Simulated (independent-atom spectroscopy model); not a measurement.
Model calculation of the refractive index n = 1 − δ + i β from Henke atomic scattering factors, independent atoms; the tables cover 30 eV to 30 keV.

The intended calculation: La₆Mg₂₃P, density 3.032 g/cm³, photon energy 22162.9 eV.

**Question.** This was typed. What does the program do?

```yaml
formula: LaMg23P6
density: 3.032   # g/cm3
photon_energy: 22162.9   # eV
```

**Answer.** It runs and returns δ = 1.228e-06, β = 7.558e-09. The atom counts were typed in reverse order, LaMg₂₃P₆ for La₆Mg₂₃P. The sound input gives δ = 1.135e-06 and β = 1.968e-08.
